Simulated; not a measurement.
Consider the following.

LaCl3:
```cif
data_Cl6La2
_chemical_formula_sum 'La2 Cl6'
_space_group_name_H-M_alt 'P 1'
_space_group_IT_number 1
_cell_length_a 7.54763
_cell_length_b 7.54763
_cell_length_c 4.37909
_cell_angle_alpha 90.000
_cell_angle_beta 90.000
_cell_angle_gamma 120.000
loop_
_space_group_symop_operation_xyz
  'x, y, z'
loop_
_atom_site_label
_atom_site_type_symbol
_atom_site_fract_x
_atom_site_fract_y
_atom_site_fract_z
_atom_site_occupancy
La1 La 0.66667 0.33333 0.75000 1
La2 La 0.33333 0.66667 0.25000 1
Cl1 Cl 0.61030 0.69652 0.75000 1
Cl2 Cl 0.38970 0.30348 0.25000 1
Cl3 Cl 0.91378 0.61030 0.25000 1
Cl4 Cl 0.08622 0.38970 0.75000 1
Cl5 Cl 0.30348 0.91378 0.75000 1
Cl6 Cl 0.69652 0.08622 0.25000 1
```

This is the r²SCAN-relaxed structure.

Task: All from plane-wave PAW r²SCAN, unless another level is named. Give the gap with spin–orbit coupling.

Result: 4.28 eV.

Task: Give the smallest direct gap on the standard path.

Result: 4.42 eV.

Task: Predict the weight of the valence-edge state by species (Voronoi cells).

Result: Cl 97 %, La 3 %.

Space group P6_3/m. The workflow started from a Materials Project entry (that database holds measured and hypothetical structures alike); the Crystallography Open Database copy checked does not list it. Whether it is the stable phase at ambient conditions was not checked. The cell was relaxed with r²SCAN under the symmetry of its start; its stability against distortions is not shown here. Spin–orbit coupling is left out wherever it is not named.

Potentials: the later of the program's two PAW sets.
